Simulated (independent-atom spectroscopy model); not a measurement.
Simulated for a thin foil from relativistic binary-encounter-Bethe cross sections with tabulated yields, Coster-Kronig feeding and branching; no absorption or detector response. Only a fixed set of main lines is modelled (Kα, Kβ; from Sc Lℓ, Lη, Lα, Lβ1-4,6,15, Lγ1-3; from Gd Mα and Mβ, which are rough), and Siegbahn partners within 80 eV are merged at their weighted mean. Lines under 0.5 % are left out. Conditions: 80 keV beam, spectrum up to 20 keV.

Q: Every element of the compound shows at least one peak. Which elements are present, and in what ratio?

| energy (keV) | relative intensity |
| --- | --- |
| 0.811 | 6.2 |
| 0.831 | 1.5 |
| 0.930 | 100.0 |
| 0.949 | 25.7 |
| 1.022 | 5.0 |
| 2.307 | 89.1 |
| 2.464 | 5.5 |
| 3.690 | 46.2 |
| 4.013 | 5.8 |
| 8.041 | 77.9 |
| 8.905 | 10.4 |

In this model the signal per atom, relative to the largest, is 1.00 for the peak at 0.930, 0.891 for the peak at 2.307, 0.924 for the peak at 3.690.

A: CaCu₂S₂. Assignments: 0.811 Cu Lℓ, 0.831 Cu Lη, 0.930 Cu Lα1,2, 0.949 Cu Lβ1, 1.022 Cu Lβ3,4, 2.307 S Kα1,2, 2.464 S Kβ1,3, 3.690 Ca Kα1,2, 4.013 Ca Kβ1,3, 8.041 Cu Kα1,2, 8.905 Cu Kβ1,3. Intensity over signal per atom gives Cu 100.0/1.00 ≈ 100, S 89.1/0.891 ≈ 100, Ca 46.2/0.924 ≈ 50, in the ratio 2 : 2 : 1.
